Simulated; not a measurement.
## Property card for CoMo

CoMo:
Space group Fm-3m (No. 225); a = b = c = 4.7989 Å, α = β = γ = 90.00°

```
atom  site  symmetry       x       y       z
----  ----  --------  ------  ------  ------
Co      4a      m-3m  0.0000  0.0000  0.0000
Mo      4b      m-3m  0.5000  0.5000  0.5000
```
(The calculation used a cell of 2 atoms; values per cell refer to that cell.)

Space group Fm-3m (No. 225), rock salt; conventional cell a = 4.7989 Å, b = 4.7989 Å, c = 4.7989 Å, α = 90.00°, β = 90.00°, γ = 90.00°.

Method: plane-wave PAW PBEsol. Structure relaxed to zero pressure with the same functional. Other levels are named where they apply.

Cell and energy:

```
Item                                                          Value
-----------------------------------------------------  ------------
Volume per atom                                            13.81 Å³
Density                                                  9.31 g/cm³
Formation energy from the elements (no fitted shifts)  790 meV/atom
```

Electronic structure:

```
Quantity                                                                    Value
------------------------------------  -------------------------------------------
Electronic character                                            metallic (no gap)
Density of states at the Fermi level  1.8 states/eV per atom (mean over ±0.08 eV)
Gap with spin–orbit coupling                                      none (metallic)
```

Magnetism:

```
Quantity                                          Result
--------------  ----------------------------------------
Magnetic order  non-magnetic (starting moments vanished)
```

Mechanics:

```
Quantity                                                               Result
-------------------------------------  --------------------------------------
Bulk modulus (Birch–Murnaghan fit)                                    232 GPa
Pressure derivative B′                                                    4.4
Elastic constants (relaxed ions, GPa)       C11 = 317, C12 = 190, C44 = -24.7
Mechanical stability                   unstable (C has a negative eigenvalue)
```

Phonons:

```
Item                                            Value
-----------------------------  ----------------------
Highest zone-centre frequency                140 cm⁻¹
Zone-centre stability          no imaginary mode at Γ
```

The start of the workflow was typed in or built on a structure type; neither database checked (COD, Materials Project) lists it. Whether it is the stable phase at ambient conditions was not checked. The PBEsol relaxation kept the symmetry of its start. The workflow began spin-polarised and lost its moments. Its formation energy is positive at this level, so it is unstable against the elements; with C44 negative, this hypothetical rock-salt cell is a saddle point held by symmetry, not a metastable phase. As this level gives no gap, shear constants depend on the k-mesh and smearing (Fermi–Dirac, 0.1 eV here). As this level gives no gap, phonon frequencies hold no LO–TO term and depend on the k-mesh and smearing (Fermi–Dirac, 0.1 eV here). The references are the lowest solids computed at this level, not always the standard phases. Scalar-relativistic: spin–orbit coupling is off unless named, which matters more the heavier the elements.

Potentials: the earlier of the program's two PAW sets. The files were generated under PBE; for other functionals the program regenerates the frozen cores, and for LDA and PBEsol the local potential too.
